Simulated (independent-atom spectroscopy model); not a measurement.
# KMgH₉C₂O₁₀: electron backscattering and penetration

Material: KMgH₉C₂O₁₀, density 1.936 g/cm³ (from a DFT-relaxed cell). Simulated by single-scattering Monte Carlo in a thick homogeneous target (6000 tracks per energy, so values carry statistical noise): Dirac partial-wave elastic cross sections of free atoms and continuous slowing down by the Joy-Luo formula, without straggling or secondary electrons. Tracks are followed down to 3 % of the beam energy or 100 eV, whichever is larger.

Input settings:

```yaml
task: "sem"
elements: ["K", "Mg", "H", "C", "O"]
counts: [1, 1, 9, 2, 10]
density: 1.936   # g/cm^3
beam_energy: [2, 3, 15]   # keV
tilt: 45   # deg
```

Beam tilt 45° from the normal.

| beam (keV) | backscatter coefficient | mean exit energy / beam energy | depth holding 99 % of tracks (nm) | median deposition depth (nm) | radius holding 90 % of exits (nm) |
| --- | --- | --- | --- | --- | --- |
| 2 | 0.20 | 0.62 | 78 | 25 | 55 |
| 3 | 0.20 | 0.62 | 150 | 49 | 110 |
| 15 | 0.19 | 0.63 | 2400 | 790 | 1800 |

Run: 0.54 s of CPU time on 1 thread of Intel(R) Xeon(R) Processor @ 2.60GHz (shared host), peak memory 0.87 GiB.
